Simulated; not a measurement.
TlI: what symmetry allows forces and stress to be

```
CELL_PARAMETERS angstrom
0.00000 3.52103 3.52103
3.52103 0.00000 3.52103
3.52103 3.52103 0.00000
ATOMIC_POSITIONS crystal
Tl 0.00000 0.00000 0.00000
I 0.46805 0.53195 0.53195
```

Theory: DFT PBE, scalar-relativistic, plane waves, PAW.

Cutoff 420 eV; k points 8×8×8 on the computed 2-atom cell (Γ-centred); Gaussian smearing, width 0.02 eV; no spin polarisation.

This distorted cell has space group I4mm, with 8 operations.

Without a calculation: in which directions can each atom feel a force?

A force must be left unchanged by every operation that keeps its atom in place, so it lies in the space that those operations leave fixed. Atoms that the group maps onto each other feel forces of one size.
| atom | site symmetry | operations at the site | equivalent to atom | allowed force (Cartesian) |
| --- | --- | --- | --- | --- |
| Tl1 | 4mm | 8 | 1 | along (1.00, 0.00, 0.00) |
| I2 | 4mm | 8 | 2 | along (1.00, 0.00, 0.00) |

That leaves 2 independent force components of 6, tied by 1 condition that the forces sum to zero, so 1 remains. A relaxation in this cell that keeps the symmetry moves the atoms in these directions alone.

And the stress tensor?

It must be invariant under the point group, which leaves 2 independent components: yz, xz, xy vanish; yy = zz.

Do the computed values obey this?

Yes. Forces (eV/Å):
```
Tl1  0.185  0.000  0.000
I2  -0.185  0.000  0.000
```

Stress (GPa, compression positive, xx yy zz yz xz xy): 1.17 0.53 0.53 0.00 0.00 0.00. The program imposes the same operations on density, forces and stress, so this confirms the analysis and is no independent test of the calculation.

Spin–orbit coupling is left out, which can shift energies with elements as heavy as these.

Cost: the PBE single point behind this (2 atoms in its input) took 13 s (wall time) on one thread (processor not recorded). The command was `dft run input.yaml --threads 1 --pin off --max-ram 1331MiB --backend cpu --events-out ev --progress --plain --runs-dir out`. The program was a development build.
